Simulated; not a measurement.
According to the unnamed program at the r²SCAN+D4 level (PAW), AlN in the rock salt structure (Fm-3m) relaxes to a = 4.025 Å. Al has 6 nearest neighbours from 2.01 Å (octahedral); N has 6 nearest neighbours from 2.01 Å (octahedral). Against the elements it lies at -1.52 eV/atom, with no fitted shifts.

The Kohn–Sham gap is 5.61 eV (indirect). The valence maximum lies at Γ and the conduction minimum at X (3 equivalent valleys). The screened hybrid HSE06 puts the gap at 6.18 eV. The electron mass is 0.34, 0.34, 0.57 mₑ (principal values).

The bulk modulus is 281 GPa. The relaxed-ion elastic constants in GPa are C11 = 484, C12 = 180, C44 = 344. The elastic constants imply a Debye temperature near 1250 K. Bader charges are Al +2.54, N -2.54 e.

This is a known high-pressure phase of the composition, computed here at zero pressure and temperature. The cell was relaxed with r²SCAN+D4 under the symmetry of its start; whether a distortion lowers the energy is not shown. The volume moved by -38 % from the start of the relaxation. The references are the lowest solids computed at this level, not always the standard phases (solids in place of the gases).

Potentials: the earlier of the program's two PAW sets. The files were generated under PBE; for other functionals the program regenerates the frozen cores, and for LDA and PBEsol the local potential too.
